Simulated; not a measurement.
As:
```
As
1.0
    1.89192     1.09230     3.36952
   -1.89192     1.09230     3.36952
    0.00000    -2.18460     3.36952
As
2
Cartesian
  0.00000   0.00000   2.32838
  0.00000   0.00000   7.78018
```

Relaxed with PBE+D3(BJ). Special points in fractions of this cell's reciprocal vectors: Γ (0.000, 0.000, 0.000); T (0.500, 0.500, 0.500); H2 (0.763, 0.237, 0.500); H0 (0.500, -0.237, 0.237); L (0.500, 0.000, 0.000); S0 (0.368, -0.368, 0.000); S2 (0.632, 0.000, 0.368); F (0.500, 0.000, 0.500).

List the band energies nearest the Fermi level at these points for DFT-PBE+D3(BJ) with PAW potentials.

In eV from the Fermi level; about four levels below and three above (degenerate sets whole), none deeper than 8.9 eV; points with the same levels are listed once.

```json
[
 {"k": "Γ", "below": "-5.68 -2.47 -2.16 -2.16", "above": "2.05 3.05 3.05"},
 {"k": "T", "below": "-1.79 -1.79 -0.70", "above": "0.30 0.30 1.48"},
 {"k": "H2", "below": "-6.06 -5.78 -1.15", "above": "0.94 5.39 5.49"},
 {"k": "L", "below": "-2.65 -2.48 -0.38 -0.37", "above": "0.19 0.82 9.37"},
 {"k": "S0", "below": "-6.40 -3.78 -3.61", "above": "3.23 3.56 5.11"},
 {"k": "F", "below": "-6.41 -4.44 -4.36", "above": "1.55 5.62 6.64"}
]
```

Space group R-3m (A7 (α-As type)). The cell was relaxed with PBE+D3(BJ) under the symmetry of its start. Spin–orbit coupling is left out wherever it is not named.

Potentials: the earlier of the program's two PAW sets.
